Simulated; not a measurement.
## How the vibrations of NaY change with volume

Computed with an electronic-structure code, DFT PBEsol, scalar-relativistic, plane waves, PAW. Cutoff 420 eV, 10×10×10 k-points (Γ-centred), Fermi-Dirac smearing of 0.15 eV. No spin polarisation. Phonons by linear response, acoustic sum rule imposed.

The cell, relaxed at this level:
```cif
data_structure
_symmetry_space_group_name_H-M 'Pm-3m'
_symmetry_Int_Tables_number 221
_cell_length_a 3.9657
_cell_length_b 3.9657
_cell_length_c 3.9657
_cell_angle_alpha 90.000
_cell_angle_beta 90.000
_cell_angle_gamma 90.000
_cell_volume 62.37
loop_
_atom_site_label
_atom_site_type_symbol
_atom_site_symmetry_multiplicity
_atom_site_Wyckoff_symbol
_atom_site_fract_x
_atom_site_fract_y
_atom_site_fract_z
_atom_site_occupancy
Na1 Na 1 b 0.50000 0.50000 0.50000 1
Y1 Y 1 a 0.00000 0.00000 0.00000 1
```

The cell was built by swapping an element in a database structure (itself possibly hypothetical) and relaxing; it need not be the stable form of this composition. In a metal, frequencies depend on the k mesh and the smearing, soft modes most.

Cells at 0.98 and 1.02 times the equilibrium volume were relaxed in shape and atoms as far as symmetry leaves them free; γ = −d ln ν / d ln V, modes matched by rank.

(1) Give the optical frequencies at Γ (cm⁻¹) at the three volumes and the mode Grüneisen parameters.

(2) What pressures hold the two strained cells, and what bulk modulus follows?

Answers

(1)
```tsv
0.98 V	V	1.02 V	γ	degeneracy
186	183	179	1.03	3
```

(2) 0.52 GPa at 0.98 V and -0.47 GPa at 1.02 V, so B = −dP/d ln V ≈ 25 GPa.

Wall-clock times, where recorded: PBEsol single point (2 runs, 2 atoms), 2.7 s each; PBEsol cell relaxation (2 atoms), 12 s; PBEsol phonon run (3 runs), 30 to 32 s each. They ran on one thread of Arm Neoverse V2. Launch command: `dft run input.yaml --threads 1 --pin off --max-ram 3072MiB --backend cpu --events-out ev --progress --plain --runs-dir out`. The times give a sense of scale, and aren't a controlled comparison. The hosts were shared, and the program was a development build.
